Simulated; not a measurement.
**Relaxation of Zn2Pt3Au3**

Level of theory: DFT PBE, scalar-relativistic, plane waves, PAW. Settings: 420 eV cutoff, 8×8×8 k-mesh, Gaussian smearing of 0.10 eV, no spin polarisation.

What was changed: 3 of 6 Pt sites taken by Au, cell and atoms relaxed.

Spin–orbit coupling is left out, which can shift energies with elements as heavy as these.

Command:

```bash
dft run input.yaml --threads 1 --pin off --max-ram 2560MiB --backend cpu --events-out ev --progress --plain --runs-dir out
```

Input:

```yaml
crystal:
  lattice:
    - [-4.0117778548, 4.0117778548, 0.0]
    - [0.0, 4.0117778548, -4.0117778548]
    - [-4.0117778548, 0.0, -4.0117778548]
  atoms:
    - { symbol: Zn, position: [0.5, 0.5, 0.5] }
    - { symbol: Zn, position: [0.0, 0.0, 0.0] }
    - { symbol: Au, position: [0.0, 0.5, 0.0] }
    - { symbol: Pt, position: [0.5, 0.0, 0.5] }
    - { symbol: Pt, position: [0.5, 0.5, 0.0] }
    - { symbol: Au, position: [0.0, 0.0, 0.5] }
    - { symbol: Au, position: [0.5, 0.0, 0.0] }
    - { symbol: Pt, position: [0.0, 0.5, 0.5] }
basis:
  ecutwfc: 420
kpoints:
  mp_grid: { grid: [8, 8, 8] }
hamiltonian:
  xc: pbe
scf:
  occupations: { method: gaussian, width: 0.1 }
output:
  forces: true
  stress: true
  eigenvalues: true
  write_density: true
  write_potential: true
  elf: true
  volumetric_format: npy
relax:
  adjacent_minimum: "off"
  f_tol: 0.015
  max_steps: 60
  cell: { stress_tol: 0.15 }
```

F is the free energy. Steps run on the plane waves of an earlier cell, but the last one, and at times one on the way, on a freshly chosen basis, so a repeated geometry can differ a little in energy.

Steps:

```
step F − F(1) (eV) largest force component (eV/Å) V (Å³/atom) P (GPa)
   1         0.0000                           0.000       16.142    -1.07
   2         0.0021                           0.000       15.879     1.76
   3        -0.0041                           0.000       16.041    -0.02
   4        -0.0042                           0.000       16.040    -0.01
   5        -0.0037                           0.000       16.040    -0.01
```

Relaxed structure:

```yaml
crystal:
  lattice:
    - [-3.99702, 3.99702, 0.01268]
    - [0.01268, 3.99702, -3.99702]
    - [-3.99702, -0.01268, -3.99702]
  atoms:
    - { symbol: Zn, position: [0.50000, 0.50000, 0.50000] }
    - { symbol: Zn, position: [0.00000, 0.00000, 0.00000] }
    - { symbol: Au, position: [0.00000, 0.50000, 0.00000] }
    - { symbol: Pt, position: [0.50000, 0.00000, 0.50000] }
    - { symbol: Pt, position: [0.50000, 0.50000, 0.00000] }
    - { symbol: Au, position: [0.00000, 0.00000, 0.50000] }
    - { symbol: Au, position: [0.50000, 0.00000, 0.00000] }
    - { symbol: Pt, position: [0.00000, 0.50000, 0.50000] }
```

Symmetry: R-3m, No. 166, trigonal system. Conventional cell: a = 5.671 Å, b = 5.671 Å, c = 13.824 Å, α = 90.00°, β = 90.00°, γ = 120.00°. Around Zn (site symmetry -3m) lie 6 Pt at 2.83 Å and 6 Au at 2.84 Å. Zn (site symmetry -3m) has 6 Au at 2.83 Å and 6 Pt at 2.84 Å as nearest neighbours. Au (site symmetry 2/m) has 4 Pt at 2.83 Å and 4 Zn at 2.83 to 2.84 Å and 4 Au at 2.84 Å as nearest neighbours. Pt (site symmetry 2/m) is surrounded by 4 Au at 2.83 Å and 4 Zn at 2.83 to 2.84 Å and 4 Pt at 2.84 Å.

The run converged. Time: 4.2 min on 1 thread of Arm Neoverse V1, with other jobs on the host, peak memory 0.75 GiB.